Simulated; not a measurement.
CuI (zinc blende), relaxed with LDA (plane waves, PAW): a = b = c = 5.861 Å, α = β = γ = 90.00°.

gap (eV): 1.23
ΔH_f (eV/atom): -0.11
B₀ by P(V) fit (GPa): 56.7
electron conductivity mass (mₑ): 0.14

Q: The same phase is relaxed and computed with PBE in the same code. What are the cell and these values now?

A: a = b = c = 6.0777 Å, α = β = γ = 90.00°.

gap (eV): 1.10
ΔH_f (eV/atom): -0.14
B₀ by P(V) fit (GPa): 39.1
electron conductivity mass (mₑ): 0.15

All cells were relaxed under the symmetry of their starts (and spin orders); stability against distortions was not tested throughout. Named crystals with no word on spin ran without spin polarisation. Spin–orbit coupling is left out wherever it is not named.

Potentials: the earlier of the program's two PAW sets. The files were generated under PBE; for other functionals the program regenerates the frozen cores, and for LDA and PBEsol the local potential too.

The program is a plane-wave DFT code.

Formation energies count from the lowest solids of the elements computed at the same level, not from gases.
